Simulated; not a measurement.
MgSe:
```yaml
crystal:
  lattice:
    - [0.00000, 2.75411, 2.75411]
    - [2.75411, 0.00000, 2.75411]
    - [2.75411, 2.75411, 0.00000]
  atoms:
    - { symbol: Mg, position: [0.50000, 0.50000, 0.50000] }
    - { symbol: Se, position: [0.00000, 0.00000, 0.00000] }
```

Relaxed with PBE. Special points in fractions of this cell's reciprocal vectors: Γ (0.000, 0.000, 0.000); X (0.500, 0.000, 0.500); U (0.625, 0.250, 0.625); K (0.375, 0.375, 0.750); L (0.500, 0.500, 0.500); W (0.500, 0.250, 0.750).

List the band energies nearest the valence-band maximum at these points for PBE (plane waves, PAW).

In eV from the valence-band maximum; about four levels below and three above (degenerate sets whole), none deeper than 8.9 eV; points with the same levels are listed once.

```csv
k,below,above
Γ,0.00 0.00 0.00,2.40 7.43 7.43 7.43
X,-4.09 -1.71 -1.71,1.77 4.05 11.45
U,-3.61 -3.21 -1.37,3.02 6.25 8.82
L,-4.77 -0.55 -0.55,3.80 6.08 6.08
W,-3.17 -3.17 -2.46,4.43 6.89 7.53 7.53
```

Space group Fm-3m (rock salt). The PBE relaxation kept the symmetry of its start. The volume moved by -28 % from the start of the relaxation. Spin–orbit coupling is left out wherever it is not named.

Potentials: the later of the program's two PAW sets.
